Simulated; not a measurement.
Co$_{2}$SiB$_{2}$ in space group Cmmm (No. 65; Si on 2a, Co on 4j, B on 4i) at seven volumes, plane-wave PAW r²SCAN, shape and atoms relaxed at each. One row is withheld.

```csv
V (Å³/atom),P (GPa)
7.628,31.42
7.879,19.19
8.130,8.79
8.382,0.01
8.633,-7.42
8.885,-13.69
9.136,?
```

Problem. Fit the shown pressures and predict the withheld one.

Solution. Third-order Birch–Murnaghan: P = (3/2)B₀(x^(7/2) − x^(5/2))[1 + (3/4)(B′ − 4)(x − 1)] with x = (V₀/V)^(2/3). Least squares on the six rows gives V₀ = 8.382 Å³/atom, B₀ = 268.6 GPa, B′ = 4.56. At V = 9.136, x = 0.9442 and P = -19.02 GPa. The run itself gave -18.90 GPa.

The start of the workflow was typed in or built on a structure type; neither database checked (COD, Materials Project) lists it. Its standing as an ambient phase is unchecked. The cell was relaxed with r²SCAN under the symmetry of its start; its stability against distortions is not shown here. The workflow began spin-polarised and lost its moments.

Potentials: the earlier of the program's two PAW sets. The files were generated under PBE; for other functionals the program regenerates the frozen cores, and for LDA and PBEsol the local potential too.
